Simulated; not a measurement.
# Polymorphs and borrowed structures of K3BrCl2

K3BrCl2 was placed in 3 structures, taken from a database of computed structures, borrowed from other compounds or built from prototypes, and relaxed with PBEsol and then r2SCAN+rVV10 in a PAW code, symmetry kept. Energies are static, from a final single point; gaps are the least over its mesh and special points. Computed values for non-magnetic cells; some structures come from databases, others from prototypes and may be hypothetical.

| start | ends in | volume (Å³/atom) | energy, r2SCAN+rVV10 (meV/atom) | gap, r2SCAN+rVV10 (eV) | shaken (PBEsol) |
| --- | --- | --- | --- | --- | --- |
| Ca3SiBr2 type (No. 71) | Immm | 31.91 | 2 | 5.35 | returns (6 atoms) |
| database cell P-3m1 (6 atoms) | P-3m1 | 31.84 | 0 | 5.21 | returns (6 atoms) |
| Mg3HgAu2 type (No. 123) | P4/mmm | 27.50 | 34 | 4.98 | returns (6 atoms) |

Energies count from the lowest cell; the last column tells what a randomly displaced small cell does when relaxed without symmetry, which tests only the distortions that fit it.

The two lowest cells, from database cell P-3m1 (6 atoms) and Ca3SiBr2 type (No. 71), differ by 2 meV an atom, too little for a functional to decide. Other structures, not tried here, could lie lower.

The cells in order of energy (the first three):
- database cell P-3m1 (6 atoms): P-3m1, 31.84 Å³ an atom. Around K lie 6 Cl at 3.13 Å; around K lie 3 Cl at 3.13 Å and 3 Br at 3.24 Å; around Br lie 6 K at 3.24 Å; around Cl lie 6 K at 3.13 Å.
- Ca3SiBr2 type (No. 71): Immm, 31.91 Å³ an atom. K is surrounded by 4 Cl at 3.11–3.18 Å and 2 Br at 3.24 Å; K is surrounded by 4 Cl at 3.16 Å and 2 Br at 3.18 Å; Br is surrounded by 6 K at 3.18–3.24 Å; Cl is surrounded by 6 K at 3.11–3.18 Å.
- Mg3HgAu2 type (No. 123): P4/mmm, 27.50 Å³ an atom. K has 4 Cl at 3.26 Å and 4 Br at 3.35 Å; K has 8 Cl at 3.27 Å; Br has 8 K at 3.35 Å; Cl has 8 K at 3.26–3.27 Å.

The lowest symmetric cell:
```
CELL_PARAMETERS angstrom
4.48003 0.00000 0.00000
-2.24002 3.87982 0.00000
0.00000 0.00000 10.98931
ATOMIC_POSITIONS crystal
K 0.00000 0.00000 0.50000
K 0.33333 0.66667 0.17786
K 0.66667 0.33333 0.82214
Br 0.00000 0.00000 0.00000
Cl 0.33333 0.66667 0.66097
Cl 0.66667 0.33333 0.33903
```

Spin-orbit coupling is left out.

Wall times with 6 atoms in the input: PBEsol relaxation (6 runs), 4.4 s to 4.7 min each; r2SCAN+rVV10 single point (3 runs), 19 s to 1.7 min each; r2SCAN+rVV10 relaxation (3 runs), 19 s to 2.6 min each. They ran on 2 threads of various AMD EPYC and Intel Xeon processors. Launch command: `dft run input.yaml --threads 2 --pin off --max-ram 2211MiB --backend cpu --events-out ev --progress --plain --runs-dir out`. Each time covers all that its run computed. The hosts were shared with other jobs. The program was a development build.
